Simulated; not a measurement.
hypothetical Ta (diamond)

Space group Fd-3m, origin choice 1 (No. 227); a = b = c = 6.1039 Å, α = β = γ = 90.00°

```csv
atom,site,symmetry,x,y,z
Ta,8a,-43m,0.0000,0.0000,0.0000
```
(The calculation used a cell of 2 atoms; values per cell refer to that cell.)

The relaxed cell is deformed in two ways at once: its volume V is scaled, and at that volume it is stretched along z (the c axis of the conventional cell) so that c/a changes. Fractional atomic positions are held.

Calculation: PBE (plane waves to 420 eV, PAW, scalar-relativistic). k mesh 13×13×13 (Γ-centred), Fermi-Dirac smearing 0.05 eV. Stress and pressure are positive under compression. With partly filled bands, the response to shear is sensitive to the k mesh, so small differences along c/a are uncertain. Spin-orbit coupling is left out, though Ta is heavy. Ta is run without spin polarisation. Ta was placed on the diamond prototype; in this space group it isn't among the measured cells at hand, so it is a hypothetical phase, unless it forms under other conditions; the measured ambient cells at hand have space group No. 229. Ta was relaxed with its symmetry unable to fall, and the cubic cell is unstable to this stretch: at fixed volume the energy is lower at (c/a)/(c/a)₀ = 0.880 than at 1.000, and σxx turns compressive there although the cell is wider along x. The last digit holds for this mesh only.

Changes of σxx (GPa) from the point V/V₀ = 1.000, (c/a)/(c/a)₀ = 1.000 when one coordinate moves alone (two changes are said to add if the coupling is within 5 % of the smaller one, nearly so within 20 %):

| point | change |
|---|---|
| V/V₀ = 1.000, (c/a)/(c/a)₀ = 0.880 | 2.05 |
| V/V₀ = 1.000, (c/a)/(c/a)₀ = 0.940 | 1.54 |
| V/V₀ = 0.920, (c/a)/(c/a)₀ = 1.000 | 6.68 |
| V/V₀ = 0.960, (c/a)/(c/a)₀ = 1.000 | 3.06 |
| V/V₀ = 1.040, (c/a)/(c/a)₀ = 1.000 | -2.59 |
| V/V₀ = 1.080, (c/a)/(c/a)₀ = 1.000 | -4.77 |
| V/V₀ = 1.000, (c/a)/(c/a)₀ = 1.060 | -2.10 |
| V/V₀ = 1.000, (c/a)/(c/a)₀ = 1.120 | -4.57 |

### Question
Do the two effects add at V/V₀ = 0.920, (c/a)/(c/a)₀ = 0.880? Give the computed change.

### Answer
The sum of the single changes is 6.68 + (2.05) = 8.73; the calculation gives 9.92, so the coupling contributes 1.19 (over 20 % of the smaller single change, not additive).

### Question
What is the change at V/V₀ = 1.080, (c/a)/(c/a)₀ = 0.940, where both move, and how far is it from the sum?

### Answer
The sum of the single changes is -4.77 + (1.54) = -3.23; the calculation gives -3.73, so the coupling contributes -0.50 (over 20 % of the smaller single change, not additive).

### Question
What is the change at V/V₀ = 1.040, (c/a)/(c/a)₀ = 0.880, where both move, and how far is it from the sum?

### Answer
The sum of the single changes is -2.59 + (2.05) = -0.54; the calculation gives -0.99, so the coupling contributes -0.45 (over 20 % of the smaller single change, not additive).

(Under strain, the slope of the energy per volume gives the stress and its curvature an elastic modulus.)
